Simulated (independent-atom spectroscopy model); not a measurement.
k-ratios are calculated against notional pure-element standards by Monte Carlo with 8000 tracks; absorption is included, secondary fluorescence is not, and H to Be give no line.

Task: At 15 keV and take-off angle 52.5° a compound of density 5.142 g/cm³ gives the k-ratios La Lα 0.641, Si Kα 0.231. It holds only these elements. What is its simplest formula?

Result: The composition follows by iterating the matrix correction: LaSi₂, with mass fractions La 71.2 %, Si 28.8 %. The matrix corrections, mass fraction over k-ratio, are La 1.11, Si 1.25; the escaping fractions of the generated X-rays are La 0.95, Si 0.61.

Run: 0.68 s of CPU time on 1 thread of Intel(R) Xeon(R) Processor @ 2.60GHz (shared host), peak memory 0.87 GiB. The time includes the standards where they had not yet been cached.
